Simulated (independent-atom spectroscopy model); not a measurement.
## Angle-resolved photoemission from 1.1 nm C on Si

Simulated: angle-resolved photoelectron peak ratio of a uniform film on a substrate, with effective attenuation lengths from TPP-2M inelastic mean free paths (nominal band gaps) corrected for elastic scattering by the single-scattering albedo, Dirac-Hartree-Slater cross sections, magic-angle geometry in the dipole approximation. Angles are from the surface normal. Film C (2.12 g/cm³) on Si (2.33 g/cm³), photon energy 1253.6 eV, peaks C 1s (film) and Si 2s (substrate).

Attenuation lengths: 2.41 nm for the film peak in the film, 2.69 nm for the substrate peak in the film and 2.33 nm in the substrate.

The ratio is R = R∞·[1 − exp(−d/(L_f cos θ))]/exp(−d/(L_s cos θ)), with L_f and L_s the first two lengths and R∞ = 2.535 the ratio of the bulk signals, which holds the third.

| emission angle (°) | film/substrate ratio |
| --- | --- |
| 0 | 1.40 |
| 10 | 1.43 |
| 20 | 1.51 |
| 30 | 1.67 |
| 40 | 1.94 |
| 45 | 2.15 |
| 50 | 2.44 |
| 55 | 2.84 |
